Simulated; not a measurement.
**Run, Th₃N₄**

Input file of the program:

```yaml
crystal:
  lattice:
    - [3.852475, 0.0, 0.0]
    - [-1.926238, 3.336343, 0.0]
    - [0.0, -2.224225, 9.076929]
  atoms:
    - { symbol: "N", position: [0.3766, 0.7532, 0.1298] }
    - { symbol: "N", position: [0.6234, 0.2468, 0.8702] }
    - { symbol: Th, position: [0.0, 0.0, 0.0] }
    - { symbol: Th, position: [0.2221, 0.4442, 0.6663] }
    - { symbol: Th, position: [0.7779, 0.5558, 0.3337] }
    - { symbol: "N", position: [0.132, 0.264, 0.396] }
    - { symbol: "N", position: [0.868, 0.736, 0.604] }
  symmetry: { tolerance: 0.0003 }
kpoints:
  mp_grid: { grid: [8, 8, 8], shift: [0, 0, 0] }
  band_path:
    path:
      - [0.0, 0.0, 0.0]
      - [0.0, 0.0, 0.5]
      - [0.64665149, -0.32332574, 0.5]
      - [0.67667426, -0.35334851, 0.17667426]
      - [0.5, 0.0, 0.0]
      - [0.0, 0.0, 0.0]
      - [0.67667426, -0.33833713, 0.0]
      - [0.66166287, -0.33833713, 0.33833713]
      - [0.5, -0.5, 0.5]
      - [0.0, 0.0, 0.0]
    npoints: 6
magnetization:
  spin_polarized: false
scf:
  occupations: { method: cold, width: 0.0366 }
  lower_state_search: "off"
  max_iter: 200
hamiltonian:
  pseudopotentials: { kind: paw }
  xc: lda
basis:
  ecutwfc: 420
  fft_grid_basis: typed
output:
  forces: true
  stress: true
  eigenvalues: true
  bader: true
  populations: true
  elf: true
  write_potential: true
  volumetric_format: npy
  dos:
    e_range: [-12, 8]
    de: 0.05
    projected: { site_lists: { "N": ["N"], Th: [Th] } }
checkpoint:
  read: saved_state
```

The run starts from an earlier solution of this cell. 

Output (shortened):

```
Warning: crystal.lattice misses the space group found at crystal.symmetry.tolerance 3.0e-4 in a digit that the deck types, which is why this is a warning: making the lattice exact moves one of its numbers by a whole unit of that number's last typed decimal, or more. The operation that it misses by the most changes a squared length by the fraction 1.26e-6.
Pseudopotentials: kind: paw
Pseudopotential: N, paw, valence charge 5, recommended cutoff 420 eV (normal), N.paw
Pseudopotential: Th, paw, valence charge 12, recommended cutoff 420 eV (normal), Th.paw
Functional definition: SPW92
  exchange = slater_x
  correlation = pw_c
Crystal: 7 atoms, lattice volume = 116.667 Å³
Basis set: ecut = 420 eV, 2293 PW (Γ)
Bands: 35, of which v1, the nominal top of the filled ones, is band 28 counted from 1 (27 counted from 0)
Symmetry: 12 space group operations
Space group: R-3m (ITA 166), of the structure as read, at distance tolerance 1.5e-3 Å
k-points: 65 of 512
Initial density: read from a saved state, or passed on in memory by an earlier SCF of this step, an earlier step, the calling program or the single point that the run made first
Functional: x = slater, c = lda
Free energy (F): -40124.4978 eV
Harris-Foulkes:  -40124.4978 eV  (|F-HF|=8.06e-8)
Internal energy: -40124.4978 eV  (E = F + TS)
E sigma→0 (E₀):  -40124.4978 eV
Fermi energy:    14.5071 eV
--- Per-component energies (eV) ---
  E_band       = 111.3989
  E_kinetic    = 1203.1988
  E_local      = -1602.5495  (includes V_loc(G=0)·N_el)
  E_nonlocal   = 674.4428
  E_hartree    = 453.8718
  E_xc         = -1401.1117
  E_vxc        = -845.9389  (∫ρ·V_xc dr)
  E_paw        = -35541.3936  (= ΣΔE_a)
  E_vpaw       = -225.4971  (= ΣTr[D̂ρ^β])
  E_aug_tail   = 0.0004  (compensation charges beyond the density's cutoff)
  E_ewald      = -3911.9996
  E_core_change = 1.0428  (= ΣΔE_core)
  E_smearing   = 0.0000  (= −TS)
--- Forces (eV/Å), atoms counted from 1 ---
  atom   1  N      0.0000     0.0000     0.0682
  atom   2  N      0.0000     0.0000    -0.0682
  atom   3  Th     0.0000     0.0000     0.0000
  atom   4  Th     0.0000     0.0000     0.0244
  atom   5  Th     0.0000     0.0000    -0.0244
  atom   6  N      0.0000     0.0000     0.2014
  atom   7  N      0.0000     0.0000    -0.2014
--- Stress (GPa, compression-positive) ---
       -3.6722       0.0000       0.0000
        0.0000      -3.6722       0.0000
        0.0000       0.0000      -4.6118
  P = ⅓ Tr σ = -3.9854 GPa (-39.854 kbar)
--- Löwdin populations: 7 sites ---
  site symbol       q [e]
     0      N      5.5952
     1      N      5.5952
     2     Th     11.2822
     3     Th     11.2729
     4     Th     11.2729
     5      N      5.4270
     6      N      5.4270
  spilling = 0.0023 (of n_electrons = 56.0000)
--- Bader charges: 7 sites ---
  site symbol  charge [e]  shift [e]
     0      N     -1.7108     0.0000
     1      N     -1.7108     0.0000
     2     Th      2.2213     0.0000
     3     Th      2.2607     0.0014
     4     Th      2.2607     0.0014
     5      N     -1.6606     0.0014
     6      N     -1.6606     0.0014
```

Origin: a database entry at a rescaled volume.

Time and hardware: the run behind this (7 atoms in its input) took 64 s on one thread (processor not recorded). The program was a development build.
